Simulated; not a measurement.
Formation energies at 0 K from plane-wave PAW PBE, against the elements in the same set-up, with no fitted corrections:

| phase | ΔH_f (eV/atom) |
|---|---|
| ZrGe2, Cmcm (Ge on 4c, Zr on 4c, Ge on 4c) | -0.609 |
| Zr5Ge4, P4_12_12 (Pearson symbol tP36) | -0.858 |
| Zr3Ge, Fm-3m (Ge on 4a, Zr on 4b, Zr on 8c) | -0.177 |

### Question
Is Zr3Ge, Fm-3m (Ge on 4a, Zr on 4b, Zr on 8c) stable against these phases and the elements?

### Answer
The lowest competing mixture is 0.56 Zr5Ge4 + 0.44 Zr (fractions of atoms) at -0.482 eV/atom, so it lies 306 meV/atom above it and would decompose. The full set behind this holds at least three quarters of the ordered compounds of these elements in the selection from the Crystallography Open Database that was checked; others could change the result.

Constructed cells (a structure type filled with these elements, in neither database checked): Zr3Ge, Fm-3m (Ge on 4a, Zr on 4b, Zr on 8c). Standing as an ambient phase not checked: ZrGe2, Cmcm (Ge on 4c, Zr on 4c, Ge on 4c); Zr5Ge4, P4_12_12 (Pearson symbol tP36). All cells were relaxed under the symmetry of their starts (and spin orders); stability against distortions was not tested throughout. Rows with no word on spin ran without spin polarisation. Spin–orbit coupling is left out wherever it is not named.

Potentials: the later of the program's two PAW sets.

Formation energies count from the lowest solids of the elements computed at the same level, not from gases.
